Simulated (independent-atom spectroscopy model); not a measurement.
Simulated: angle-resolved photoelectron peak ratio of a uniform film on a substrate, with effective attenuation lengths from TPP-2M inelastic mean free paths (nominal band gaps) corrected for elastic scattering by the single-scattering albedo, Dirac-Hartree-Slater cross sections, magic-angle geometry in the dipole approximation. Angles are from the surface normal. Film CeO₂ (6.35 g/cm³) on MgO (3.58 g/cm³), photon energy 1486.7 eV, peaks Ce 3d5/2 (film) and Mg 1s (substrate).

Attenuation lengths: 1.01 nm for the film peak in the film, 0.465 nm for the substrate peak in the film and 0.545 nm in the substrate.

Q: The model is R = R∞·[1 − exp(−d/(L_f cos θ))]/exp(−d/(L_s cos θ)), with L_f and L_s the lengths of the film and substrate peaks in the film, and R∞ = 1.996 the ratio of the two bulk signals. How thick is the film?

```
emission angle (°)  film/substrate ratio
                 0                  38.8
                10                  41.0
                20                  49.0
                30                  67.7
                40                   115
                45                   167
                50                   271
```

A: d = 1.5 nm. At normal emission 1 − exp(−d/L_f) = 0.774 and exp(−d/L_s) = 0.0398, which gives R ≈ 38.8.
